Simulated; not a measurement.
Data:

TePb:
```
TePb
1.0
    0.00000     3.28433     3.28433
    3.28433     0.00000     3.28433
    3.28433     3.28433     0.00000
Pb Te
1 1
Cartesian
  0.00000   0.00000   0.00000
  3.28433   3.28433   3.28433
```

This is the PBE-relaxed structure.

Q: All from PBE in a plane-wave PAW code, unless another level is named. Estimate the band gap.

A: 0.83 eV (direct).

Q: Predict the formation energy from the elements (no fitted shifts).

A: -405 meV/atom.

Q: Give the hole effective mass.

A: 0.092, 0.092, 0.52 mₑ (principal values).

Q: Next, the weight of the valence-edge state by species (Voronoi cells)?

A: Te 69 %, Pb 31 %.

Space group Fm-3m (rock salt). Symmetry was held in the PBE relaxation. The volume moved by -18 % from the start of the relaxation. The references are the lowest solids computed at this level, not always the standard phases. Spin–orbit coupling is left out wherever it is not named.

Potentials: the later of the program's two PAW sets.
